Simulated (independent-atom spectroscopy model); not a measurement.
**Ion backscattering of GdInCu₄**

Material: GdInCu₄, density 9.343 g/cm³ (from a DFT-relaxed cell). Simulated ion backscattering from a thin film (Rutherford cross sections with L'Ecuyer screening, mean atomic weights, no energy loss or resonances); ideal resolution, and atoms about as light as the ion give no peak.

Conditions: 1.5 MeV ⁴He ions, scattering angle 165°.

```
energy (keV)  assignment  relative intensity  kinematic factor  cross section (b/sr)
        1171          Cu                82.5            0.7804                  1.98
        1308          In                58.9            0.8719                  5.64
        1357          Gd               100.0            0.9047                  9.59
```

Question: How do the shares of the listed intensity compare with the atomic fractions?

Answer: Gd: 41.4 % of the intensity, 16.7 % of the atoms; Cu: 34.2 % of the intensity, 66.7 % of the atoms; In: 24.4 % of the intensity, 16.7 % of the atoms. The Rutherford cross section grows roughly as Z².
